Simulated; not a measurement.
## zincblende-structured RaS

Level of theory: DFT, r²SCAN, scalar-relativistic, no spin polarisation; plane waves to 600 eV with PAW datasets, Γ-centred 6×6×6 mesh, 0.05 eV Gaussian smearing. The datasets are the program's generated set soft_2.

```
CELL_PARAMETERS angstrom
0.00000 3.62207 3.62207
3.62207 0.00000 3.62207
3.62207 3.62207 0.00000
ATOMIC_POSITIONS crystal
Ra 0.00000 0.00000 0.00000
S 0.25000 0.25000 0.25000
```

This is a trial structure: the heavier alkaline earths' oxides and chalcogenides take the rock-salt structure.

Cell and atoms are those of this level's equilibrium.

The cell has space group F-43m (read at 0.01 Å). In it the stress is 0.00, 0.00, 0.00, 0.00, 0.00, 0.00 GPa and the largest force component 0.000 eV/Å. Each change below starts from this cell, without further relaxation. Stress is in GPa, positive in compression, in the order xx, yy, zz, yz, xz, xy; energies are counted from the cell above.

Task: What happens when atom 2 (S) is moved by 0.20 Å along z?

Result: The energy changes by 66.3 meV per cell, and the force on it along the shift is -0.662 eV/Å (−F/u = 3.31 eV/Å²). Stress: 0.45, 0.45, 0.05, 0.00, 0.00, -1.68. The gap on the mesh goes from 2.48 eV to 2.43 eV.
| atom | Fx (eV/Å) | Fy | Fz |
| --- | --- | --- | --- |
| Ra1 | 0.000 | 0.000 | 0.662 |
| S2 | 0.000 | 0.000 | -0.662 |
In a harmonic crystal the energy would rise by −½F·u = ½ × 3.31 × 0.20² eV = 66.2 meV, which matches.

Task: What stress follows from an engineering strain of -1 % in yz, atoms carried along?

Result: 0.00, 0.00, 0.00, 0.18, 0.00, 0.00 GPa; the energy changes by 0.5 meV per cell.
| atom | Fx (eV/Å) | Fy | Fz |
| --- | --- | --- | --- |
| Ra1 | -0.049 | 0.000 | 0.000 |
| S2 | 0.049 | 0.000 | 0.000 |
The change of the stress over the strain gives a clamped-atom stiffness of about 18.1 GPa for this component.

Task: All atoms and the cell are disturbed at random:
```xyz
2
Lattice="-0.0085 3.6636 3.6063 3.5622 0.0067 3.5911 3.5882 3.6743 -0.0192" Properties=species:S:1:pos:R:3 pbc="T T T"
Ra    0.1531   -0.0116    0.0782
S     1.6323    1.8477    1.7164
```
Give the energy change, the stress and the forces.

Result: 194.2 meV per cell; stress 0.40, 1.44, 1.12, 2.82, 0.49, 1.36 GPa. The gap on the mesh goes from 2.48 eV to 2.35 eV.
| atom | Fx (eV/Å) | Fy | Fz |
| --- | --- | --- | --- |
| Ra1 | -1.023 | -0.365 | -0.534 |
| S2 | 1.023 | 0.365 | 0.534 |

Kohn–Sham gaps of semilocal functionals lie under measured ones, often by a third or more. Spin–orbit coupling, which matters for such heavy elements, is left out.

Cost: 4 timed runs behind this (r2SCAN single point; inputs of 2 atoms) took 11 to 29 s of wall time each, on 2 threads of Arm Neoverse V2. Launch command: `dft run input.yaml --threads 2 --pin off --max-ram 3072MiB --backend cpu --events-out ev --progress --plain --runs-dir out`. The hosts were shared, and the program was a development build.
